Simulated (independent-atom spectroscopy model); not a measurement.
Calculated: angle-resolved photoelectron peak ratio of a uniform film on a substrate, with effective attenuation lengths from TPP-2M inelastic mean free paths (nominal band gaps) corrected for elastic scattering by the single-scattering albedo, Dirac-Hartree-Slater cross sections, magic-angle geometry in the dipole approximation. Angles are from the surface normal. Film BaTiO₃ (5.83 g/cm³) on GaN (6.15 g/cm³), photon energy 5414.7 eV, peaks Ti 1s (film) and Ga 2s (substrate).

Attenuation lengths: 0.839 nm for the film peak in the film, 5.41 nm for the substrate peak in the film and 5.36 nm in the substrate.

Problem. The model is R = R∞·[1 − exp(−d/(L_f cos θ))]/exp(−d/(L_s cos θ)), with L_f and L_s the lengths of the film and substrate peaks in the film, and R∞ = 0.2882 the ratio of the two bulk signals. How thick is the film?

| emission angle (°) | film/substrate ratio |
| --- | --- |
| 0 | 35.3 |
| 10 | 38.1 |
| 20 | 48.1 |
| 30 | 74.4 |
| 40 | 154 |
| 45 | 259 |

Solution. d = 26 nm. At normal emission 1 − exp(−d/L_f) = 1.00 and exp(−d/L_s) = 0.00815, which gives R ≈ 35.3.
